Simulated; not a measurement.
An unnamed-code run. Input:

Unnamed-code input:
```yaml
crystal:
  lattice:
    - [3.0950069234, 0.0, 0.0]
    - [-1.5475034617, 2.6803546206, 0.0]
    - [0.0, 0.0, 15.1863057393]
  atoms:
    - { symbol: Si, position: [0.3333333333, 0.6666666667, 0.832995412] }
    - { symbol: Si, position: [0.6666666667, 0.3333333333, 0.332995412] }
    - { symbol: Si, position: [0.6666666667, 0.3333333333, 0.6665034417] }
    - { symbol: Si, position: [0.3333333333, 0.6666666667, 0.1665034417] }
    - { symbol: Si, position: [0.0, 0.0, 0.4997252169] }
    - { symbol: Si, position: [0.0, 0.0, 0.9997252169] }
    - { symbol: C, position: [0.0, 0.0, 0.874372171] }
    - { symbol: C, position: [0.0, 0.0, 0.374372171] }
    - { symbol: C, position: [0.3333333333, 0.6666666667, 0.7079998595] }
    - { symbol: C, position: [0.6666666667, 0.3333333333, 0.2079998595] }
    - { symbol: C, position: [0.6666666667, 0.3333333333, 0.5415138988] }
    - { symbol: C, position: [0.3333333333, 0.6666666667, 0.0415138988] }
kpoints:
  mp_grid: { grid: [10, 10, 2] }
  band_path:
    path:
      - [[0.0, 0.0, 0.0], [0.5, 0.0, 0.0], [0.3333333333, 0.3333333333, 0.0], [0.0, 0.0, 0.0], [0.0, 0.0, 0.5], [0.5, 0.0, 0.5], [0.3333333333, 0.3333333333, 0.5], [0.0, 0.0, 0.5]]  # Γ-M-K-Γ-A-L-H-A
      - [[0.5, 0.0, 0.5], [0.5, 0.0, 0.0]]  # L-M
      - [[0.3333333333, 0.3333333333, 0.5], [0.3333333333, 0.3333333333, 0.0]]  # H-K
      - [VBM, CBM]
    npoints: 12
basis: { xc_grid: 2 }
hamiltonian:
  xc: pbe
  pseudopotentials: { paw: { folder: ./paw }, kind: paw }
scf:
  n_extra_bands: 24
  convergence: { dr2_threshold: 0.0000000001 }
  occupations: { method: fixed }
checkpoint: { write: static.run }
output:
  forces: true
  stress: true
  eigenvalues: true
  cutoff_correction: 700 eV
  dos:
    e_range: [-15.0, 12.0]
    de: 0.05
    nscf_kmesh: { grid: [16, 16, 3] }
    projected: { site_lists: { cell: [C, Si] } }
```

Output (shortened):

```
Pseudopotentials: kind: paw
Pseudopotential: Si, paw, valence charge 4
Pseudopotential: C, paw, valence charge 4
Functional definition: PBE
Crystal: 12 atoms, lattice volume = 125.981 Å³
Basis set: ecut = 420 eV, 2451 PW (Γ), exchange–correlation on 48×48×216 points (8 copies of the dense FFT grid, shifted against one another)
Bands: 48, of which v1, the nominal top of the filled ones, is band 24 counted from 1 (23 counted from 0)
Symmetry: 12 space group operations
Space group: P63mc (ITA 186), of the structure as read, at distance tolerance 5.0e-5 Å
k-points: 28 of 200
Initial density: superposition of atomic densities (chi_scale 0.1, normalization cell, long waves kept (reshape's long-wave potential 0.00 eV rms))
Initial wavefunctions: pseudopotential atomic-orbital guess
Eigensolver: davidson
Functional: x = pbe(κ = 0.804, μ = 0.2195149727645171), c = pbe(β = 0.06672455060314922)
SCF iter   1: F=—  HF=-5331.732028 eV  |F-HF|=—  |Δ(HF+E_count)|=         —  Δρ=1.35e-1  dr2=2.85e1  ethr=3.10e-3  ⟨swp⟩=4.3  Hψ=5090  notcnv=0  defer=588
all-band conjugate gradients solve this SCF's bands
preconditioner: auto → none
SCF iter   2: F=—  HF=-5323.473306 eV  |F-HF|=—  |Δ(HF+E_count)|=    8.26e0  Δρ=4.94e-2  dr2=1.94e0  ethr=3.10e-3  ⟨swp⟩=3.8  Hψ=2652  notcnv=0  defer=607
SCF iter   3: F=—  HF=-5322.997493 eV  |F-HF|=—  |Δ(HF+E_count)|=   4.76e-1  Δρ=1.97e-2  dr2=2.53e-1  ethr=3.10e-3  ⟨swp⟩=2.8  Hψ=2146  notcnv=0  defer=610
SCF iter   4: F=—  HF=-5322.987502 eV  |F-HF|=—  |Δ(HF+E_count)|=   9.99e-3  Δρ=1.90e-3  dr2=1.24e-2  ethr=5.26e-4  ⟨swp⟩=2.3  Hψ=1015  notcnv=0  defer=615
SCF iter   5: F=—  HF=-5322.986314 eV  |F-HF|=—  |Δ(HF+E_count)|=   1.19e-3  Δρ=8.97e-4  dr2=3.44e-3  ethr=2.58e-5  ⟨swp⟩=3.2  Hψ=1580  notcnv=0  defer=616
SCF iter   6: F=—  HF=-5322.985678 eV  |F-HF|=—  |Δ(HF+E_count)|=   6.36e-4  Δρ=3.16e-4  dr2=2.58e-4  ethr=7.18e-6  ⟨swp⟩=2.1  Hψ=1215  notcnv=0  defer=616
SCF iter   7: F=—  HF=-5322.985668 eV  |F-HF|=—  |Δ(HF+E_count)|=   9.99e-6  Δρ=6.83e-5  dr2=2.15e-5  ethr=5.38e-7  ⟨swp⟩=2.1  Hψ=1243  notcnv=0  defer=561
SCF iter   8: F=—  HF=-5322.985575 eV  |F-HF|=—  |Δ(HF+E_count)|=   9.34e-5  Δρ=1.50e-5  dr2=4.46e-7  ethr=4.49e-8  ⟨swp⟩=2.2  Hψ=1314  notcnv=0  defer=520
SCF iter  12: F=-5322.985576 eV  HF=-5322.985576 eV  |F-HF|=3.64e-12  |Δ(HF+E_count)|=  6.00e-11  Δρ=9.04e-8  dr2=8.80e-12  ethr=1.00e-12  ⟨swp⟩=14.8  Hψ=10177  notcnv=0
SCF 1 converged in 12 iterations: F = -5322.985576 eV  dr2 = 8.80e-12
NSCF: frozen V_eff on 28 k-points
NSCF: frozen V_eff on 28 k-points
NSCF: frozen V_eff on 28 k-points
NSCF: frozen V_eff on 28 k-points
NSCF: frozen V_eff on 14 k-points
NSCF: frozen V_eff on 3 k-points
NSCF: frozen V_eff on 11 k-points
NSCF: frozen V_eff on 5 k-points
NSCF: frozen V_eff on 8 k-points
NSCF: frozen V_eff on 2 k-points
NSCF: frozen V_eff on 8 k-points
NSCF: frozen V_eff on 8 k-points
NSCF: frozen V_eff on 8 k-points
NSCF: frozen V_eff on 124 k-points
NSCF: frozen V_eff on 60 k-points
SCF converged after 12 iterations
Free energy (F): -5322.985576 eV
Harris-Foulkes:  -5322.985576 eV  (|F-HF|=3.64e-12)
Internal energy: -5322.985576 eV  (E = F + TS)
E sigma→0 (E₀):  -5322.985576 eV
Estimated correction to a cutoff of 700 eV: -0.014232 eV
Fermi energy:    9.342969 eV
--- Per-component energies (eV) ---
  E_band       = 165.078425
  E_kinetic    = 795.464541
  E_local      = -579.685010  (includes V_loc(G=0)·N_el)
  E_nonlocal   = 270.023886
  E_hartree    = 192.668409
  E_xc         = -632.470881
  E_vxc        = -650.177278  (∫ρ·V_xc dr)
  E_paw        = -3669.420622  (= ΣΔE_a)
  E_vpaw       = -55.884831  (= ΣTr[D̂ρ^β])
  E_aug_tail   = 0.000315  (compensation charges beyond the density's cutoff)
  E_ewald      = -1699.566214
  E_smearing   =  0.000000  (= −TS)
  E_closure    =  0.000000  (closes the sum)
  Σ components = -5322.985576   (vs F -5322.985576, Δ=0.00e0)
  [band-id]    e_kinetic+e_local+e_nonlocal+2·e_hartree+e_vxc+e_vpaw+e_augmentation_tail = 165.078441   (vs E_band 165.078425, Δ=1.67e-5)
--- Forces (eV/Å), atoms counted from 1 ---
  atom   1  Si     0.00000000     0.00000000    -0.00020061
  atom   2  Si     0.00000000     0.00000000    -0.00020061
  atom   3  Si     0.00000000     0.00000000    -0.00013723
  atom   4  Si     0.00000000     0.00000000    -0.00013723
  atom   5  Si     0.00000000     0.00000000    -0.00009171
  atom   6  Si     0.00000000     0.00000000    -0.00009171
  atom   7  C      0.00000000     0.00000000     0.00021347
  atom   8  C      0.00000000     0.00000000     0.00021347
  atom   9  C      0.00000000     0.00000000     0.00014579
  atom  10  C      0.00000000     0.00000000     0.00014579
  atom  11  C      0.00000000     0.00000000     0.00006782
  atom  12  C      0.00000000     0.00000000     0.00006782
  max |Σ_I F_I| component: 4.93e-6 eV/Å
--- Stress (GPa, compression-positive) ---
       -0.001878       0.000000       0.000000
        0.000000      -0.001878       0.000000
        0.000000       0.000000       0.003416
  P = ⅓ Tr σ = -0.0001 GPa (-0.001 kbar)
  The stress holds the Pulay correction. Without it, at fixed plane waves, as pw.x and ABINIT print it: P = -0.1413 GPa
  The stress includes an estimate of the error left by incomplete SCF convergence (largest component 0.0000 GPa).
--- Band table (eV; the first three rows and the last of 28) ---
  k-point 0: bands = ["-6.0021", "-5.4868", "-5.4518", "-3.9770", "-3.9484", "-2.4894", "0.8334", "3.1436", "3.1817", "6.9254", "6.9520", "8.2004", "8.2004", "8.3873", "8.3873", "8.4939", "8.4939", "8.9614", "8.9614", "9.0417", "9.0417", "9.3079", "9.3430", "9.3430", "14.3867", "14.5581", "14.9596", "15.4541", "15.4669", "15.8680", "16.1795", "16.1795", "16.4098", "16.4098", "16.5972", "16.7084", "16.7084", "16.8719", "16.8719", "17.1974", "17.1974", "17.2848", "17.4892", "17.5979", "17.5979", "18.8801", "19.5356", "19.7286"]
  k-point 1: bands = ["-5.8680", "-5.8680", "-4.8210", "-4.8210", "-3.0202", "-3.0202", "1.5818", "1.5818", "5.0292", "5.0292", "8.2593", "8.2593", "8.2593", "8.2593", "8.5787", "8.5787", "8.7071", "8.7071", "8.7071", "8.7071", "9.2475", "9.2475", "9.2475", "9.2475", "14.4538", "14.4538", "15.1923", "15.1923", "15.8202", "15.8202", "16.2735", "16.2735", "16.2735", "16.2735", "16.5996", "16.5996", "16.7981", "16.7981", "16.7981", "16.7981", "17.4028", "17.4028", "17.4028", "17.4028", "18.3983", "18.3983", "19.6494", "19.6494"]
  k-point 2: bands = ["-5.8305", "-5.3179", "-5.2823", "-3.8166", "-3.7877", "-2.3454", "0.9893", "3.2520", "3.2905", "6.8261", "6.8696", "7.2676", "7.5756", "7.6699", "7.8773", "8.1336", "8.2070", "8.3468", "8.4222", "8.7245", "8.8249", "8.8823", "9.1975", "9.2688", "14.6999", "14.9307", "15.1065", "15.6054", "15.7123", "15.8255", "16.0690", "16.1859", "16.4184", "16.5341", "16.6498", "16.6941", "16.8212", "16.8990", "17.1728", "17.3088", "17.3827", "17.4704", "17.6188", "18.0344", "18.1725", "19.0872", "19.3286", "20.1570"]
  k-point 27: bands = ["-1.9473", "-1.9473", "-1.4720", "-1.4720", "-1.1445", "-1.1445", "1.8668", "1.8668", "2.1733", "2.1733", "2.5590", "2.5590", "3.6970", "3.6970", "4.3318", "4.3318", "4.8076", "4.8076", "6.0258", "6.0258", "6.9462", "6.9462", "7.1731", "7.1731", "13.0356", "13.0356", "13.6091", "13.6091", "14.9976", "14.9976", "16.4607", "16.4607", "17.6575", "17.6575", "18.2705", "18.2705", "19.1297", "19.1297", "19.3716", "19.3716", "19.6425", "19.6425", "20.0317", "20.0317", "20.4265", "20.4265", "20.9812", "20.9812"]
  band table: 48 of 48 bands, residual norms ≤ 1.0e-3 eV
```

Cost: very roughly 70 core-seconds on shared cores.

Space group P6_3mc (6H polytype). The first step of the workflow began from a Materials Project structure, measured or hypothetical. The cell was relaxed with PBE under the symmetry of its start; its stability against distortions is not shown here.

Potentials: the earlier of the program's two PAW sets.

The unnamed code is a plane-wave DFT program.
